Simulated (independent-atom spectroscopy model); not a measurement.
Simulated: angle-resolved photoelectron peak ratio of a uniform film on a substrate, with effective attenuation lengths from TPP-2M inelastic mean free paths (nominal band gaps) corrected for elastic scattering by the single-scattering albedo, Dirac-Hartree-Slater cross sections, magic-angle geometry in the dipole approximation. Angles are from the surface normal. Film PbS (6.98 g/cm³) on InP (4.81 g/cm³), photon energy 9251.7 eV, peaks Pb 3p3/2 (film) and In 2p3/2 (substrate).

Attenuation lengths: 8.43 nm for the film peak in the film, 7.62 nm for the substrate peak in the film and 8.48 nm in the substrate.

Question: The model is R = R∞·[1 − exp(−d/(L_f cos θ))]/exp(−d/(L_s cos θ)), with L_f and L_s the lengths of the film and substrate peaks in the film, and R∞ = 0.9774 the ratio of the two bulk signals. How thick is the film?

```
emission angle (°)  film/substrate ratio
                 0                 0.111
                10                 0.113
                20                 0.119
                30                 0.130
                40                 0.148
                45                 0.162
                50                 0.180
                55                 0.204
```

Answer: d = 0.90 nm. At normal emission 1 − exp(−d/L_f) = 0.101 and exp(−d/L_s) = 0.889, which gives R ≈ 0.111.
